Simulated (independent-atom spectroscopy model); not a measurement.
Photoelectron survey of Sm₂Al₂Fe₁₅

Material: Sm₂Al₂Fe₁₅, density 7.58 g/cm³ (from a DFT-relaxed cell). Peak areas are calculated for a homogeneous solid (computed cross sections, dipole angular factors, TPP-2M paths, tabulated binding energies of the elements, no chemical shifts). The TPP-2M gap parameter is set to 0, which shortens the paths if the solid is an insulator. Listed are full shells bound by more than 14 eV, with kinetic energy above 150 eV and area above 1 % of the strongest (a doublet is listed only if both partners pass the cuts on binding and kinetic energy, and then whole if its stronger partner passes 1 %); Auger lines and the 2s levels of N, O and F are left out, and shallow levels are bands in real solids.

Conditions: photon energy 1486.7 eV, 54.7° between source and analyser.

```tsv
binding energy (eV)	assignment	relative intensity
21.3	Sm 5p	1.5
52.7	Fe 3p	24.8
72.6	Al 2p	1.1
91.3	Fe 3s	11.0
117.8	Al 2s	1.5
129.0	Sm 4d	17.5
247.4	Sm 4p3/2	6.5
265.6	Sm 4p1/2	3.0
347.2	Sm 4s	2.4
706.8	Fe 2p3/2	100.0
719.9	Fe 2p1/2	51.2
844.6	Fe 2s	38.1
1083.4	Sm 3d5/2	32.8
1110.9	Sm 3d3/2	21.7
```
